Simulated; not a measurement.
Bi$_{2}$Te$_{3}$ in space group R-3m (No. 166; Bi on 6c, Te on 3a, Te on 6c) at seven volumes, r²SCAN+D4 (plane waves, PAW), shape and atoms relaxed at each. One row is withheld.

```csv
V (Å³/atom),P (GPa),gap on the k-mesh (eV)
32.150,3.74,0.50
33.210,?,?
34.270,0.91,0.64
35.330,0.00,0.74
36.390,-0.65,0.85
37.450,-0.95,0.99
38.510,-1.04,1.06
```

Question: Fit the shown pressures and predict the withheld one.

Answer: P = (3/2)B₀(x^(7/2) − x^(5/2))[1 + (3/4)(B′ − 4)(x − 1)] with x = (V₀/V)^(2/3). Least squares on the six rows gives V₀ = 35.316 Å³/atom, B₀ = 23.4 GPa, B′ = 12.59. At V = 33.210, x = 1.0418 and P = 2.07 GPa. The run itself gave 2.16 GPa.

Question: Do the same for the gap.

Answer: A parabola in y = ln(V/V₀) gives E_g = 0.74 + (3.3)y + (7)y² eV; at y = -0.0615 that is 0.57 eV. The run gave 0.56 eV.

The cell was relaxed with r²SCAN+D4 under the symmetry of its start. Spin–orbit coupling is left out wherever it is not named.

Potentials: the later of the program's two PAW sets.
